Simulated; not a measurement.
A starting guess for C:

```
CELL_PARAMETERS angstrom
     -1.26500     1.26500     4.40000
      1.26500    -1.26500     4.40000
      1.26500     1.26500    -4.40000
ATOMIC_POSITIONS crystal
  C  0.41650 0.41650 0.00000
  C  0.16650 0.66650 0.50000
  C  0.33350 0.83350 0.50000
  C  0.58350 0.58350 0.00000
```

Problem. What pressure and largest force component does DFT-r²SCAN with PAW potentials find here?

Solution. -10.0 GPa and 1.99 eV/Å.

Problem. Cell and atoms are relaxed under the start's symmetry. What changes?

Solution. The volume shrinks by 2.2 % and the energy changes by -33 meV/atom; space group I4_1/amd. Structure at the end of this first relaxation, on a 13×13×13 k-mesh:
```
CELL_PARAMETERS angstrom
     -1.26330     1.26330     4.31423
      1.26330    -1.26330     4.31423
      1.26330     1.26330    -4.31423
ATOMIC_POSITIONS crystal
  C  0.41380 0.41380 0.00000
  C  0.16380 0.66380 0.50000
  C  0.33620 0.83620 0.50000
  C  0.58620 0.58620 0.00000
```

The start of the workflow was typed in or built on a structure type; the Crystallography Open Database files this formula in space group No. 141, but the cells were not matched. It is not the phase usual at ambient conditions (space group No. 194, 227). The r²SCAN relaxation kept the symmetry of its start; its stability against distortions is not shown here.

Potentials: the later of the program's two PAW sets.
